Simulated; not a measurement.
# Does relaxation matter for the field gradients of SiC with La replacing Si?

Start: a supercell of SiC (zinc blende type, F-43m) built from a COD entry, with all atoms left at the host's positions.

Space group F-43m (No. 216); a = 13.0740 Å.

```
site  Wyckoff  site symmetry       x       y       z
  La       4a           -43m  0.0000  0.0000  0.0000
 Si2      48h            ..m  0.1667  0.0000  0.1667
 Si5      16e            .3m  0.3333  0.8333  0.1667
 Si9      16e            .3m  0.6667  0.6667  0.3333
Si15      24f           2.mm  0.5000  0.6667  0.5000
 C28      16e            .3m  0.0833  0.9167  0.0833
 C29      24g           2.mm  0.2500  0.9167  0.2500
 C33      48h            ..m  0.5833  0.7500  0.4167
 C41      16e            .3m  0.4167  0.5833  0.4167
 C54       4c           -43m  0.7500  0.2500  0.7500
```

One atom of each set is listed; the run and its k-mesh use a cell of 54 atoms with edges of 9.24, 9.24, 9.24 Å.

All values are calculated (DFT, PBE, plane waves and PAW, scalar-relativistic, 420 eV cutoff, Γ-centred 3×3×3 k-points, Fermi–Dirac smearing 0.01 eV, cell charge -1), not measured.

The largest force at the start is 11 eV/Å. Relaxing the ions at fixed cell moves them by 0.359 Å at most (atom 28, C) and 0.100 Å rms.

```json
{"site": "La", "moved (Å)": "0.000", "first shell before": "4 C at 1.89 Å", "first shell after": "4 C at 2.25 Å", "V_zz before (10²¹ V/m²)": "0.00", "η before": "–"}
{"site": "Si2", "moved (Å)": "0.045", "first shell before": "4 C at 1.89 Å", "first shell after": "4 C at 1.81–1.90 Å", "V_zz before (10²¹ V/m²)": "-0.70", "η before": "0.66"}
{"site": "Si5", "moved (Å)": "0.009", "first shell before": "4 C at 1.89 Å", "first shell after": "4 C at 1.89 Å", "V_zz before (10²¹ V/m²)": "0.16", "η before": "0.00"}
{"site": "Si9", "moved (Å)": "0.002", "first shell before": "4 C at 1.89 Å", "first shell after": "4 C at 1.89 Å", "V_zz before (10²¹ V/m²)": "-0.006", "η before": "0.00"}
{"site": "Si15", "moved (Å)": "0.004", "first shell before": "4 C at 1.89 Å", "first shell after": "4 C at 1.89 Å", "V_zz before (10²¹ V/m²)": "-0.10", "η before": "0.46"}
{"site": "C28", "moved (Å)": "0.359", "first shell before": "1 La at 1.89 Å, 3 Si at 1.89 Å", "first shell after": "3 Si at 1.81 Å, 1 La at 2.25 Å", "V_zz before (10²¹ V/m²)": "-0.82", "η before": "0.00"}
{"site": "C29", "moved (Å)": "0.005", "first shell before": "4 Si at 1.89 Å", "first shell after": "4 Si at 1.84–1.89 Å", "V_zz before (10²¹ V/m²)": "-0.096", "η before": "0.10"}
{"site": "C33", "moved (Å)": "0.008", "first shell before": "4 Si at 1.89 Å", "first shell after": "4 Si at 1.89–1.90 Å", "V_zz before (10²¹ V/m²)": "0.12", "η before": "0.26"}
{"site": "C41", "moved (Å)": "0.001", "first shell before": "4 Si at 1.89 Å", "first shell after": "4 Si at 1.89 Å", "V_zz before (10²¹ V/m²)": "-0.046", "η before": "0.00"}
```

Q: How do the gradients change?

A: 

```
site  V_zz after  η after  change of V_zz
  La        0.00        –            0.00
 Si2        1.99     0.27               –
 Si5        0.32     0.00           +0.16
 Si9      -0.068     0.00           -0.06
Si15       -0.16     0.79           -0.06
 C28       -2.24     0.00           -1.42
 C29       -1.12     0.06           -1.03
 C33        0.16     0.43           +0.04
 C41      <0.005        –           +0.05
```

The largest change of V_zz along a kept axis is on C28, from -0.82 to -2.24. Small gradients that grow severalfold: C29 (-0.096 to -1.12). In per cent, |V_zz| changes by +172 on C (all sites that start above 0.5, bar those whose gradient vanishes or changes sign or whose main axis turns by over 40°). On C33, Si15 V_xx and V_yy change places (or their axes turn by over 50°), so the two values of η hide a larger change. On Si2 the largest principal value lies along another axis in the second run, so the two V_zz can't be compared directly. Other sites without a gradient aren't listed.

The defect repeats with the cell of 54 atoms, so it feels its images: sites between two images don't show the values beside a lone defect, and zeros or small values of η there can come from the images' arrangement. A uniform background compensates the cell's charge. Without spin–orbit coupling (the program notes it for La) the gradients can shift by some per cent, and by up to a factor of two, as the program warns.
Before: With a gap of 0.6 eV on this mesh, small gradients can still move by 0.1 × 10²¹ V/m² or more as the k-mesh gets denser. The cell keeps the host's lattice, where the PBE pressure is 11 GPa (in a charged cell this depends on the convention for the mean potential). The neighbours have not yet relaxed around the defect (largest force 11 eV/Å), so the values at and beside it are those of a strained start, not of the defect in a real crystal.
After: The relaxation keeps the site symmetry -43m of the start, so the impurity can't leave its site; a start off the site could end lower. With a gap of 0.7 eV on this mesh, small gradients can still move by 0.1 × 10²¹ V/m² or more as the k-mesh gets denser. The cell keeps the host's lattice, where the PBE pressure is 9 GPa (in a charged cell this depends on the convention for the mean potential).

Run times: of two timed runs behind this (inputs of 54 atoms), the shorter took 71 s of wall time and the longer 4.1 min, on one thread of AMD EPYC 7R43 (Zen 3). Launch command: `dft run input.yaml --threads 1 --pin off --max-ram 3072MiB --backend cpu --events-out ev --progress --plain --runs-dir out`. The machines were shared with other jobs. The program was a development build.
